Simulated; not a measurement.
**Question.** Name crystals whose computed values (plane-wave PAW r²SCAN) fall in these windows: G_Hill (GPa) 60 to 79; B₀ by P(V) fit (GPa) 100 to 140.

**Answer.** 

```csv
crystal,G_Hill (GPa),B₀ by P(V) fit (GPa)
"Ti, P6/mmm (Ti on 1a, Ti on 2d)",68.8,118
"BAs, rock salt",65.7,135
"TiAl, L1₀ or tetragonal B2",77.0,121
"MgO, P6_3/mmc (Mg on 2c, O on 2d)",67.7,137
"BeS, P6_422 (Be on 3c, S on 3d)",73.8,104
```
Others may fit too.

Typed or built starts, not in the databases checked: BAs, rock salt; BeS, P6_422 (Be on 3c, S on 3d). Not the usual ambient phase: Ti, P6/mmm (Ti on 1a, Ti on 2d); BAs, rock salt; MgO, P6_3/mmc (Mg on 2c, O on 2d); BeS, P6_422 (Be on 3c, S on 3d). All cells were relaxed under the symmetry of their starts (and spin orders); stability against distortions was not tested throughout. Named crystals with no word on spin ran without spin polarisation. Scalar-relativistic: spin–orbit coupling is off unless named, which matters more the heavier the elements.

Potentials: the earlier of the program's two PAW sets. The files were generated under PBE; for other functionals the program regenerates the frozen cores, and for LDA and PBEsol the local potential too.
